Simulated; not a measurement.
An input:

Input:
```yaml
crystal:
  lattice:
    - [5.2472050302, 0.0, 0.0]
    - [0.0, 5.0307880823, 0.0]
    - [0.0, 0.0, 5.0597536498]
  atoms:
    - { symbol: Hf, position: [0.0324540249, 0.2670067903, 0.2411005193] }
    - { symbol: Hf, position: [0.9675459751, 0.7329932097, 0.7411005193] }
    - { symbol: Hf, position: [0.4675459751, 0.2670067903, 0.7411005193] }
    - { symbol: Hf, position: [0.5324540249, 0.7329932097, 0.2411005193] }
    - { symbol: O, position: [0.367070215, 0.0699931924, 0.380752993] }
    - { symbol: O, position: [0.632929785, 0.9300068076, 0.880752993] }
    - { symbol: O, position: [0.132929785, 0.0699931924, 0.880752993] }
    - { symbol: O, position: [0.867070215, 0.9300068076, 0.380752993] }
    - { symbol: O, position: [0.7321207611, 0.4611408962, 0.4911464877] }
    - { symbol: O, position: [0.2678792389, 0.5388591038, 0.9911464877] }
    - { symbol: O, position: [0.7678792389, 0.4611408962, 0.9911464877] }
    - { symbol: O, position: [0.2321207611, 0.5388591038, 0.4911464877] }
kpoints:
  mp_grid: { grid: [5, 6, 6] }
  band_path:
    path:
      - [[0.0, 0.0, 0.0], [0.5, 0.0, 0.0], [0.5, 0.5, 0.0], [0.0, 0.5, 0.0], [0.0, 0.0, 0.0], [0.0, 0.0, 0.5], [0.5, 0.0, 0.5], [0.5, 0.5, 0.5], [0.0, 0.5, 0.5], [0.0, 0.0, 0.5]]  # Γ-X-S-Y-Γ-Z-U-R-T-Z
      - [[0.5, 0.0, 0.0], [0.5, 0.0, 0.5]]  # X-U
      - [[0.0, 0.5, 0.0], [0.0, 0.5, 0.5]]  # Y-T
      - [[0.5, 0.5, 0.0], [0.5, 0.5, 0.5]]  # S-R
      - [VBM, CBM]
    npoints: 9
hamiltonian:
  xc: r2scan
  pseudopotentials: { paw: { folder: ./paw }, kind: paw }
scf:
  n_extra_bands: 24
  convergence: { dr2_threshold: 0.0000000001 }
  occupations: { method: fixed }
checkpoint: { write: static.run }
output:
  forces: true
  stress: true
  eigenvalues: true
  cutoff_correction: 700 eV
  dos:
    e_range: [-15.0, 12.0]
    de: 0.05
    nscf_kmesh: { grid: [8, 9, 8] }
    projected: { site_lists: { cell: [Hf, O] } }
```

How many symmetry operations and irreducible k-points will the run report?

4 operations, 48 of 180 k-points.

With a cutoff of 500 eV, how many plane waves at Γ?

3383.

It took around 9 core-minutes (rough) on shared server cores.

Space group Pca2_1. The cell was relaxed with r²SCAN under the symmetry of its start. The run is not spin-polarised. Scalar-relativistic: spin–orbit coupling is off unless named, which matters more the heavier the elements.

Potentials: the earlier of the program's two PAW sets. The files were generated under PBE; for other functionals the program regenerates the frozen cores, and for LDA and PBEsol the local potential too.

The program is a plane-wave DFT code.
